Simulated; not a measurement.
The relaxed structure here is a generated cell of BAs: the first start was made by a random draw of sites in a space group, and the end was not matched to a known phase here, so it may be hypothetical. Known forms of BAs include space group No. 216.

One stationary structure of BAs. Space group Pmma (No. 51). The numbers are results of PBE (plane waves to 420 eV, PAW, scalar-relativistic), not measurements.

```cif
data_As2B2
_chemical_formula_sum 'As2 B2'
_space_group_name_H-M_alt 'P 1'
_space_group_IT_number 1
_cell_length_a 3.34559
_cell_length_b 3.43368
_cell_length_c 4.95272
_cell_angle_alpha 90.000
_cell_angle_beta 90.000
_cell_angle_gamma 90.000
loop_
_space_group_symop_operation_xyz
  'x, y, z'
loop_
_atom_site_label
_atom_site_type_symbol
_atom_site_fract_x
_atom_site_fract_y
_atom_site_fract_z
_atom_site_occupancy
As1 As 0.75000 0.50000 0.67576 1
As2 As 0.25000 0.50000 0.32424 1
B1 B 0.75000 0.00000 0.92001 1
B2 B 0.25000 0.00000 0.07999 1
```

```json
{
 "volume_per_atom": "14.22 Å³",
 "density": "5.00 g/cm³",
 "band_gap": "zero (metallic)",
 "Density of states at the Fermi level": "about 0.11 states/eV/atom (0.05 eV Fermi–Dirac broadening, 14×14×10 k-mesh)",
 "shortest_distances": "B–B 1.85 Å; As–B 2.10 Å; As–As 2.41 Å",
 "k-mesh": "14×14×10"
}
```

Band energies at high-symmetry points (eV from the Fermi level; labels of this space group; no spin-orbit coupling), from −5 eV up to 2.3 eV:

```json
[
 {"point": "Γ", "energies": "-3.87 -3.39 0.05 0.06 0.55 1.79 1.97"},
 {"point": "X", "energies": "-1.75 -1.75"},
 {"point": "S", "energies": "-4.39 -4.39 -2.94 -2.94 -0.71 -0.71"},
 {"point": "Y", "energies": "-3.31 -1.46 -1.26"},
 {"point": "Z", "energies": "-4.16 -4.07 -2.93 -2.41 -2.13 -1.72 1.81 2.02"},
 {"point": "U", "energies": "-1.64 -1.64 -1.33 -1.33 1.49 1.49"},
 {"point": "R", "energies": "-3.88 -3.88"},
 {"point": "T", "energies": "-2.52 -1.41 -0.96 -0.42 0.42"}
]
```

No spin polarisation in the result.

It was reached from a disturbed copy of a P6/mmm (No. 191) cell, against which it lies -1.16 eV/atom.
